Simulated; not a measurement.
## Calculated As-75 nuclear quadrupole resonance for CaAs2F12

Cell: a computed structure from the Materials Project (it need not be an observed phase), atoms as given.

Space group P-4m2 (No. 115); a = 5.3380, c = 7.5320 Å.

| site | Wyckoff | site symmetry | x | y | z |
| --- | --- | --- | --- | --- | --- |
| Ca | 1a | -4m2 | 0.0000 | 0.0000 | 0.0000 |
| As | 2g | 2mm. | 0.0000 | 0.5000 | 0.2491 |
| F4 | 8l | 1 | 0.2632 | 0.2249 | 0.7682 |
| F8 | 2g | 2mm. | 0.0000 | 0.5000 | 0.4739 |
| F10 | 2g | 2mm. | 0.0000 | 0.5000 | 0.0109 |

One atom of each set is listed.

Method: Kohn–Sham DFT, PBE, plane waves and PAW (field gradients read without the response of the frozen cores, which leaves them typically 4 to 6 % off), scalar-relativistic, 420 eV cutoff, Γ-centred 4×4×3 k-points, Fermi–Dirac smearing 0.02 eV.

As-75: I = 3/2, Q = 311.0 mb (year-2017 value). Static lattice, zero field.

(1) Predict the zero-field As-75 lines of each site.

Results:

(1) For I = 3/2 there is one line, ν = (|C_Q|/2)(1 + η²/3)^½.

| site | atoms | V_zz (10²¹ V/m²) | C_Q (MHz) | η | line frequencies (MHz) |
| --- | --- | --- | --- | --- | --- |
| As | 2 | 1.88 | 14.1 | 0.56 | 7.42 |

At this cell the principal stresses reach 5 GPa in size with PBE, which can matter for small gradients. The largest force is 0.5 eV/Å, so the atoms aren't at the calculated equilibrium and relaxing them would move these values.

Timing: the run behind this (15 atoms in its input) needed 15 s on one thread of Intel Xeon Platinum 8488C (Sapphire Rapids), with a peak memory of 0.55 GiB. Launch command: `dft run input.yaml --threads 1 --pin off --max-ram 3072MiB --backend cpu --events-out ev --progress --plain --runs-dir out`. The host was shared, so the time is rough. The program was a development build.
